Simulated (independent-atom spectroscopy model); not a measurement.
V₅P₃N: ion backscattering

Material: V₅P₃N, density 5.767 g/cm³ (from a DFT-relaxed cell). Calculated for a thin film: kinematic factor at the mean atomic weight, Rutherford cross section in the laboratory frame with L'Ecuyer screening, area = atoms × cross section. Energy loss, isotope splitting and nuclear resonances are left out, resolution is ideal, and atoms about as light as the ion give no peak.

Input settings:

```yaml
task: "rbs"
elements: ["V", "P", "N"]
counts: [5, 3, 1]
density: 5.767   # g/cm^3
ion: "Li"
ion_energy: 2.0   # MeV
scattering_angle: 170   # deg
```

Conditions: 2 MeV ⁷Li ions, scattering angle 170°.

```csv
energy (keV),assignment,relative intensity,kinematic factor,cross section (b/sr)
225,N,1.1,0.1123,0.0819
801,P,23.9,0.4005,0.598
1154,V,100.0,0.5768,1.50
```

Problem. How do the shares of the listed intensity compare with the atomic fractions?

Solution. V: 80.0 % of the intensity, 55.6 % of the atoms; P: 19.1 % of the intensity, 33.3 % of the atoms; N: 0.9 % of the intensity, 11.1 % of the atoms. The Rutherford cross section grows roughly as Z².
